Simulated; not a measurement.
A relaxed structure of ZrGe. Space group Pnma (No. 62). Calculation: r2SCAN (plane waves to 500 eV, PAW, scalar-relativistic).

```cif
data_Ge4Zr4
_chemical_formula_sum 'Zr4 Ge4'
_space_group_name_H-M_alt 'P 1'
_space_group_IT_number 1
_cell_length_a 7.10090
_cell_length_b 3.91587
_cell_length_c 5.40971
_cell_angle_alpha 90.000
_cell_angle_beta 90.000
_cell_angle_gamma 90.000
loop_
_space_group_symop_operation_xyz
  'x, y, z'
loop_
_atom_site_label
_atom_site_type_symbol
_atom_site_fract_x
_atom_site_fract_y
_atom_site_fract_z
_atom_site_occupancy
Zr1 Zr 0.67724 0.75000 0.63133 1
Zr2 Zr 0.82276 0.25000 0.13133 1
Zr3 Zr 0.32276 0.25000 0.36867 1
Zr4 Zr 0.17724 0.75000 0.86867 1
Ge1 Ge 0.54767 0.75000 0.15278 1
Ge2 Ge 0.95233 0.25000 0.65278 1
Ge3 Ge 0.45233 0.25000 0.84722 1
Ge4 Ge 0.04767 0.75000 0.34722 1
```

Volume per atom: 18.80 Å³
Band gap: no gap (metallic)
Density of states at the Fermi level: about 0.16 states/eV/atom (0.05 eV Fermi–Dirac broadening, 7×12×9 k-mesh)
Shortest distances: Ge–Ge 2.65 Å; Ge–Zr 2.75 Å; Zr–Zr 3.49 Å
k-mesh: 7×12×9

Band energies at high-symmetry points (eV from the Fermi level; labels of this space group; no spin-orbit coupling), from −5 eV up to 1.4 eV:

| point | energies |
|---|---|
| Γ | -4.15 -4.13 -3.77 -2.96 -2.24 -2.14 -1.80 -0.90 -0.83 -0.43 -0.32 0.60 0.62 0.72 0.95 |
| X | -4.66 -4.66 -3.10 -3.10 -2.93 -2.93 -2.46 -2.46 -1.14 -1.14 -0.23 -0.23 0.24 0.24 0.83 0.83 |
| S | -4.11 -4.11 -4.11 -4.11 -3.03 -3.03 -3.03 -3.03 -2.03 -2.03 -2.03 -2.03 |
| Y | -4.30 -4.30 -4.18 -4.18 -3.14 -3.14 -2.67 -2.67 -1.97 -1.97 -1.77 -1.77 |
| Z | -3.45 -3.45 -3.26 -3.26 -1.48 -1.48 -1.07 -1.07 -0.41 -0.41 0.91 0.91 0.92 0.92 1.22 1.22 |
| U | -3.69 -3.69 -3.42 -3.42 -3.33 -3.33 -2.69 -2.69 -1.00 -1.00 -0.96 -0.96 0.58 0.58 1.13 1.13 1.33 1.33 |
| R | -4.94 -4.94 -4.94 -4.94 -2.72 -2.72 -2.72 -2.72 -1.66 -1.66 -1.66 -1.66 |
| T | -4.15 -4.15 -3.07 -3.07 -2.71 -2.71 -1.00 -1.00 -0.70 -0.70 0.01 0.01 0.82 0.82 |

No spin polarisation in the result.

The run could not lose the symmetry of its start.

The first start was generated by placing the elements on the sites of a structure type. Materials Project lists a structure of ZrGe in the same space group, Pnma (No. 62); the sites were not compared with it, nor with measured phases.
